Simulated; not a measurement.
Here is the system:

TiSnS:
```yaml
crystal:
  lattice:
    - [3.86300, 0.00000, 0.00000]
    - [0.00000, 3.86300, 0.00000]
    - [0.00000, 0.00000, 7.79355]
  atoms:
    - { symbol: Ti, position: [0.00000, 0.50000, 0.70279] }
    - { symbol: Ti, position: [0.50000, 0.00000, 0.29721] }
    - { symbol: Sn, position: [0.00000, 0.00000, 0.00000] }
    - { symbol: Sn, position: [0.50000, 0.50000, 0.00000] }
    - { symbol: S, position: [0.50000, 0.00000, 0.61762] }
    - { symbol: S, position: [0.00000, 0.50000, 0.38238] }
```

This is the PBE-relaxed structure.

Q: All from PBE (plane waves, PAW), unless another level is named. Estimate the electronic character.

A: metallic (no gap).

Q: And the formation energy from the elements (no fitted shifts)?

A: -0.50 eV/atom.

Q: And the density of states at the Fermi level?

A: 0.37 states/eV per atom (mean over ±0.08 eV).

Space group P4/nmm. The start of the workflow was typed in or built on a structure type; neither database checked (COD, Materials Project) lists it. Its standing as an ambient phase is unchecked. The cell was relaxed with PBE under the symmetry of its start; whether a distortion lowers the energy is not shown. The workflow began spin-polarised and lost its moments. The references are the lowest solids computed at this level, not always the standard phases. Scalar-relativistic: spin–orbit coupling is off unless named, which matters more the heavier the elements.

Potentials: the later of the program's two PAW sets.
